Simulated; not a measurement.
In plane-wave PAW PBE, Li3Sb in the cubic phase (Fm-3m; Li on 4b, Li on 8c, Sb on 4a) relaxes to a = 6.550 Å. Li on 4b has 6 nearest neighbours from 3.27 Å (octahedral); Li on 8c has 4 nearest neighbours from 2.84 Å (tetrahedral). Against the elements it lies at -0.64 eV/atom, with no fitted shifts.

The Kohn–Sham gap is 0.71 eV (indirect). The valence maximum lies on the K–Γ line, 81 % of the way from K and the conduction minimum at X (3 equivalent valleys). The electron mass is 0.28, 0.28, 0.79 mₑ (principal values). The hole mass is 0.13, 0.36, 3.1 mₑ (principal values).

An equation-of-state fit gives a bulk modulus of 32.4 GPa.

The workflow started from a Materials Project entry (that database holds measured and hypothetical structures alike); the Crystallography Open Database files this formula in space group No. 225, but the cells were not matched. Whether it is the stable phase at ambient conditions was not checked. The cell was relaxed with PBE under the symmetry of its start; whether a distortion lowers the energy is not shown. The references are the lowest solids computed at this level, not always the standard phases. Scalar-relativistic: spin–orbit coupling is off unless named, which matters more the heavier the elements.

Potentials: the later of the program's two PAW sets.
